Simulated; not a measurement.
Sr3BiN (anti-perovskite, Pm-3m) at seven volumes, r²SCAN in a plane-wave PAW code, scaled uniformly. One row is withheld.

| V (Å³/atom) | P (GPa) | gap on the k-mesh (eV) |
|---|---|---|
| 25.940 | 5.48 | 0.42 |
| 26.795 | ? | ? |
| 27.650 | 1.54 | 0.54 |
| 28.505 | -0.01 | 0.60 |
| 29.360 | -1.33 | 0.64 |
| 30.215 | -2.46 | 0.69 |
| 31.070 | -3.42 | 0.66 |

Problem. Fit the shown pressures and predict the withheld one.

Solution. P = (3/2)B₀(x^(7/2) − x^(5/2))[1 + (3/4)(B′ − 4)(x − 1)] with x = (V₀/V)^(2/3). Least squares on the six rows gives V₀ = 28.500 Å³/atom, B₀ = 47.6 GPa, B′ = 4.27. At V = 26.795, x = 1.0420 and P = 3.35 GPa. The run itself gave 3.35 GPa.

Problem. Do the same for the gap.

Solution. A parabola in y = ln(V/V₀) gives E_g = 0.60 + (1.4)y + (-6)y² eV; at y = -0.0617 that is 0.49 eV. The run gave 0.49 eV. The coefficients serve only for this interpolation: the gap rises steadily up to 30.215 Å³/atom and then drops at the last volume, a break that one parabola smooths over and that distorts its slope and curvature.

The workflow started from a Materials Project entry (that database holds measured and hypothetical structures alike); the Crystallography Open Database copy checked does not list it. Whether it is the stable phase at ambient conditions was not checked. The r²SCAN relaxation kept the symmetry of its start; its stability against distortions is not shown here. Scalar-relativistic: spin–orbit coupling is off unless named, which matters more the heavier the elements.

Potentials: the later of the program's two PAW sets.
